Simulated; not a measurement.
## YZn₅: what symmetry allows forces and stress to be

```xyz
6
Lattice="5.4345 0.1062 -0.1173 -2.6252 4.3080 0.2082 -0.0991 0.1460 4.4447" Properties=species:S:1:pos:R:3 pbc="T T T"
Y     0.0000    0.0000    0.0000
Zn    2.6677    0.1261    2.1637
Zn    1.3551    2.2801    2.2678
Zn   -1.3622    2.2270    2.3265
Zn   -0.1327    2.8964    0.2921
Zn    2.9419    1.5178   -0.2011
```

Method: DFT PBE, scalar-relativistic, plane waves, PAW.

Plane waves to 420 eV, a k mesh through Γ of 8×8×8 on the computed 6-atom cell and Gaussian smearing (0.10 eV); no spin polarisation.

This distorted cell has space group P-1, with 2 operations.

Q: Without a calculation: in which directions can each atom feel a force?

A: A force must be left unchanged by every operation that keeps its atom in place, so it lies in the space that those operations leave fixed. Atoms that the group maps onto each other feel forces of one size.
| atom | site symmetry | operations at the site | equivalent to atom | allowed force (Cartesian) |
| --- | --- | --- | --- | --- |
| Y1 | -1 | 2 | 1 | none |
| Zn2 | -1 | 2 | 2 | none |
| Zn3 | -1 | 2 | 3 | none |
| Zn4 | -1 | 2 | 4 | none |
| Zn5 | 1 | 1 | 5 | any direction |
| Zn6 | 1 | 1 | 5 | any direction |

That leaves 3 independent force components of 18. A relaxation in this cell that keeps the symmetry moves the atoms in these directions alone.

Q: And the stress tensor?

A: It must be invariant under the point group, which leaves 6 independent components.

Q: Do the computed values obey this?

A: Yes. Forces (eV/Å):
```
Y1   0.000  0.000  0.000
Zn2  0.000  0.000  0.000
Zn3  0.000  0.000  0.000
Zn4  0.000  0.000  0.000
Zn5  0.872  0.392 -0.808
Zn6 -0.872 -0.392  0.808
```

Stress (GPa, compression positive, xx yy zz yz xz xy): 0.58 5.49 -3.27 -2.44 1.18 -4.43. The program imposes the same operations on density, forces and stress, so this confirms the analysis and is no independent test of the calculation.

Run time: the PBE single point behind this (6 atoms in its input) took 61 s of wall time on one thread (processor not recorded). The program was a development build.
